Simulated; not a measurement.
Input and command of a calculation (plane waves; scalar-relativistic PAW potentials unless the input names others):

```yaml
crystal:
  lattice:
    - [1.4945140616, -5.0446638275, 0.0]
    - [1.4945140616, 5.0446638275, 0.0]
    - [0.0, 0.0, 4.5121016058]
  atoms:
    - { symbol: Mg, position: [0.8555879869, 0.1444120131, 0.75] }
    - { symbol: Mg, position: [0.1444120131, 0.8555879869, 0.25] }
    - { symbol: Pd, position: [0.588359639, 0.411640361, 0.75] }
    - { symbol: Pd, position: [0.411640361, 0.588359639, 0.25] }
basis:
  ecutwfc: 420
kpoints:
  mp_grid: { grid: [16, 16, 10] }
hamiltonian:
  xc: pbe
scf:
  occupations: { method: gaussian, width: 0.1 }
  max_iter: 75
output:
  forces: true
  eigenvalues: true
  stress: true
total_charge: 6
```

```bash
dft run input.yaml --threads 1 --pin off --max-ram 2560MiB --backend cpu --events-out ev --progress --plain --runs-dir out
```

Abridged log:
```
Basis set: ecut = 420 eV, 1327 PW (Γ), exchange–correlation on 72×72×64 points (8 copies of the dense FFT grid, shifted against one another)
Bands: 30, of which v1, the nominal top of the filled ones, is band 25 counted from 1 (24 counted from 0)
Symmetry: 8 space group operations
k-points: 438 of 2560
SCF iter   1: F=—  HF=-17903.830889 eV  |F-HF|=—  |Δ(HF+E_count)|=         —  Δρ=4.65e-1  dr2=1.26e2  ethr=1.77e-3  ⟨swp⟩=5.1  Hψ=60425  notcnv=0
SCF iter   2: F=—  HF=-17862.955418 eV  |F-HF|=—  |Δ(HF+E_count)|=    4.09e1  Δρ=1.82e-1  dr2=2.45e1  ethr=1.77e-3  ⟨swp⟩=4.0  Hψ=39337  notcnv=0
SCF iter   3: F=—  HF=-17860.415513 eV  |F-HF|=—  |Δ(HF+E_count)|=    2.54e0  Δρ=7.36e-2  dr2=4.70e0  ethr=1.77e-3  ⟨swp⟩=4.1  Hψ=33306  notcnv=0  defer=1
SCF iter   4: F=—  HF=-17860.090161 eV  |F-HF|=—  |Δ(HF+E_count)|=   3.25e-1  Δρ=4.30e-2  dr2=2.08e0  ethr=1.77e-3  ⟨swp⟩=3.1  Hψ=29636  notcnv=0  defer=14
SCF iter   5: F=—  HF=-17859.746221 eV  |F-HF|=—  |Δ(HF+E_count)|=   3.44e-1  Δρ=1.72e-2  dr2=3.97e-1  ethr=1.77e-3  ⟨swp⟩=2.6  Hψ=19908  notcnv=0  defer=14
SCF iter   6: F=—  HF=-17859.701104 eV  |F-HF|=—  |Δ(HF+E_count)|=   4.51e-2  Δρ=9.03e-3  dr2=5.09e-2  ethr=7.93e-4  ⟨swp⟩=2.7  Hψ=22411  notcnv=0  defer=14
SCF iter   7: F=—  HF=-17859.703258 eV  |F-HF|=—  |Δ(HF+E_count)|=   2.15e-3  Δρ=6.32e-3  dr2=1.65e-2  ethr=1.02e-4  ⟨swp⟩=2.6  Hψ=22207  notcnv=0  defer=14
SCF iter   8: F=—  HF=-17859.702692 eV  |F-HF|=—  |Δ(HF+E_count)|=   5.66e-4  Δρ=1.80e-3  dr2=2.56e-3  ethr=3.31e-5  ⟨swp⟩=1.6  Hψ=14306  notcnv=0  defer=14
SCF iter   9: F=—  HF=-17859.702729 eV  |F-HF|=—  |Δ(HF+E_count)|=   3.67e-5  Δρ=5.95e-4  dr2=2.58e-4  ethr=5.12e-6  ⟨swp⟩=2.0  Hψ=17341  notcnv=0  defer=14
SCF iter  10: F=—  HF=-17859.702930 eV  |F-HF|=—  |Δ(HF+E_count)|=   2.01e-4  Δρ=1.07e-4  dr2=7.92e-6  ethr=5.15e-7  ⟨swp⟩=2.0  Hψ=19662  notcnv=0  defer=14
SCF iter  11: F=—  HF=-17859.702764 eV  |F-HF|=—  |Δ(HF+E_count)|=   1.66e-4  Δρ=3.11e-5  dr2=7.28e-7  ethr=1.58e-8  ⟨swp⟩=2.0  Hψ=18235  notcnv=0  defer=14
SCF iter  12: F=—  HF=-17859.702765 eV  |F-HF|=—  |Δ(HF+E_count)|=   1.54e-6  Δρ=2.01e-5  dr2=1.79e-7  ethr=1.46e-9  ⟨swp⟩=2.0  Hψ=17262  notcnv=0  defer=14
SCF iter  13: F=-17859.702765 eV  HF=-17859.702765 eV  |F-HF|=1.08e-8  |Δ(HF+E_count)|=   4.12e-8  Δρ=1.07e-5  dr2=4.34e-8  ethr=2.00e-10  ⟨swp⟩=5.8  Hψ=53111  notcnv=0
SCF 1 converged in 13 iterations: F = -17859.702765 eV  dr2 = 4.34e-8
SCF converged after 13 iterations
Free energy (F): -17859.702765 eV
Harris-Foulkes:  -17859.702765 eV  (|F-HF|=1.08e-8)
Internal energy: -17859.649586 eV  (E = F + TS)
E sigma→0 (E₀):  -17859.676176 eV
Entropy (-TS):   -0.053179 eV (-13.295 meV/atom)
Fermi energy:    9.211812 eV
--- Forces (eV/Å), atoms counted from 1 ---
  atom   1  Mg     0.00000000     0.25236979     0.00000000
  atom   2  Mg     0.00000000    -0.25236979     0.00000000
  atom   3  Pd     0.00000000     1.71168853     0.00000000
  atom   4  Pd     0.00000000    -1.71168853     0.00000000
--- Stress (GPa, compression-positive) ---
       32.639704       0.000000       0.000000
        0.000000      40.768816       0.000000
        0.000000       0.000000      39.227431
  P = ⅓ Tr σ = 37.5453 GPa (375.453 kbar)
```

Question: Find the fault.

Answer: The fault is a net charge on a solid that should be neutral, 6 electrons a cell too few, offset by a uniform background, so that energy and pressure hang on that convention (total_charge: not typed → 6, the first being the value of the sound run). Setting it back cures it. The run converged all the same, with a total energy on another zero, pressure 37.55 GPa (with the neutralising background of the charged cell), largest force 1.712 eV/Å, no gap on the mesh, so convergence alone doesn't show that an input is right. A reference run on usual settings, whose relaxation ended at this geometry, converged, and the end of its own relaxation has pressure 0.00 GPa, largest force 0.003 eV/Å, no gap on the mesh.

The run took 69 s on 1 thread of Arm Neoverse V1, on a shared host, peak memory 0.79 GiB.